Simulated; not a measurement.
OsCl4:
```
OsCl4
1.0
    4.05795    -4.33680     0.00000
    4.05795     4.33680     0.00000
    0.00000     0.00000     3.59918
Os Cl
1 4
Cartesian
  0.00000   0.00000   0.00000
  2.26334   0.00000   0.00000
  5.85256   0.00000   0.00000
  4.05795   2.77359   1.79959
  4.05795  -2.77359   1.79959
```
The run started spin-polarised and ended ferromagnetic.

Relaxed with r²SCAN.

Problem. Which orbitals make up the states near the band edges in DFT-r²SCAN with PAW potentials?

Solution. Top 1 eV of the valence band: Os 5d 57 %, Cl 3p 42 %. Bottom 1 eV of the conduction band: Os 5d 64 %, Cl 3p 34 %. Projections are on Löwdin-orthogonalised atomic valence shells; empty p or d shells of many metals are not among them.

Problem. Tabulate the density of states.

Solution. States/eV per cell of 5 atoms, in 0.25 eV bins, energy from the valence-band maximum.

| E (eV) | total | Cl 3p | Os 5d | Cl 3s |
|---|---|---|---|---|
| -7.89 | 0.00 | 0.00 | 0.00 | 0.00 |
| -7.64 | 0.00 | 0.00 | 0.00 | 0.00 |
| -7.39 | 0.00 | 0.00 | 0.00 | 0.00 |
| -7.14 | 0.00 | 0.00 | 0.00 | 0.00 |
| -6.89 | 0.00 | 0.00 | 0.00 | 0.00 |
| -6.64 | 0.07 | 0.05 | 0.01 | 0.00 |
| -6.39 | 1.61 | 1.11 | 0.18 | 0.03 |
| -6.14 | 2.29 | 1.56 | 0.40 | 0.11 |
| -5.89 | 4.36 | 2.82 | 1.09 | 0.17 |
| -5.64 | 4.76 | 3.00 | 1.49 | 0.11 |
| -5.39 | 4.86 | 3.07 | 1.51 | 0.17 |
| -5.14 | 6.20 | 3.99 | 1.81 | 0.24 |
| -4.89 | 6.78 | 4.71 | 1.77 | 0.16 |
| -4.64 | 4.33 | 3.33 | 0.87 | 0.06 |
| -4.39 | 4.20 | 3.05 | 1.04 | 0.04 |
| -4.14 | 3.20 | 2.31 | 0.81 | 0.04 |
| -3.89 | 3.99 | 3.14 | 0.74 | 0.05 |
| -3.64 | 2.58 | 2.00 | 0.51 | 0.02 |
| -3.39 | 3.16 | 2.66 | 0.44 | 0.02 |
| -3.14 | 3.45 | 3.09 | 0.30 | 0.02 |
| -2.89 | 5.42 | 5.07 | 0.26 | 0.03 |
| -2.64 | 4.06 | 3.76 | 0.23 | 0.02 |
| -2.39 | 4.32 | 3.91 | 0.37 | 0.01 |
| -2.14 | 4.28 | 4.03 | 0.21 | 0.01 |
| -1.89 | 6.98 | 6.67 | 0.26 | 0.01 |
| -1.64 | 8.62 | 8.16 | 0.39 | 0.01 |
| -1.39 | 5.15 | 4.74 | 0.35 | 0.01 |
| -1.14 | 2.86 | 1.64 | 1.14 | 0.01 |
| -0.89 | 1.88 | 0.66 | 1.16 | 0.01 |
| -0.64 | 3.87 | 1.57 | 2.23 | 0.01 |
| -0.39 | 5.79 | 2.52 | 3.19 | 0.01 |
| -0.14 | 2.94 | 1.29 | 1.62 | 0.00 |
| 0.11 | 0.00 | 0.00 | 0.00 | 0.00 |
| 0.36 | 0.00 | 0.00 | 0.00 | 0.00 |
| 0.61 | 0.00 | 0.00 | 0.00 | 0.00 |
| 0.86 | 0.72 | 0.25 | 0.46 | 0.00 |
| 1.11 | 4.74 | 1.64 | 3.03 | 0.00 |
| 1.36 | 2.31 | 0.77 | 1.50 | 0.00 |
| 1.61 | 0.23 | 0.07 | 0.15 | 0.00 |
| 1.86 | 0.00 | 0.00 | 0.00 | 0.00 |
| 2.11 | 0.76 | 0.29 | 0.41 | 0.03 |
| 2.36 | 1.74 | 0.67 | 0.94 | 0.06 |
| 2.61 | 1.69 | 0.68 | 0.91 | 0.05 |
| 2.86 | 2.01 | 0.69 | 1.15 | 0.07 |
| 3.11 | 2.79 | 1.05 | 1.52 | 0.11 |
| 3.36 | 3.19 | 1.37 | 1.54 | 0.11 |
| 3.61 | 3.71 | 1.62 | 1.75 | 0.13 |
| 3.86 | 0.11 | 0.05 | 0.05 | 0.00 |
| 4.11 | 0.00 | 0.00 | 0.00 | 0.00 |
| 4.36 | 0.00 | 0.00 | 0.00 | 0.00 |
| 4.61 | 0.00 | 0.00 | 0.00 | 0.00 |
| 4.86 | 0.00 | 0.00 | 0.00 | 0.00 |
| 5.11 | 0.00 | 0.00 | 0.00 | 0.00 |
| 5.36 | 0.00 | 0.00 | 0.00 | 0.00 |
| 5.61 | 0.00 | 0.00 | 0.00 | 0.00 |

Space group Cmmm. The workflow started from a Materials Project entry (that database holds measured and hypothetical structures alike); the Crystallography Open Database files this formula in space group No. 65, but the cells were not matched. Its standing as an ambient phase is unchecked. Symmetry was held in the r²SCAN relaxation; whether a distortion lowers the energy is not shown. Spin order of the final state: ferromagnetic, not a proven ground state: of 5 collinear starts compared on coarse meshes, the four antiferromagnetic ones in doubled cells all came out slightly lower in energy. Other orbital occupations within this spin state were not tried. No Hubbard U is applied. A crystal of weakly bound chains computed without a dispersion correction: the cell and the soft elastic constants depend strongly on that. Scalar-relativistic: spin–orbit coupling is off unless named, which matters more the heavier the elements.

Potentials: the later of the program's two PAW sets.
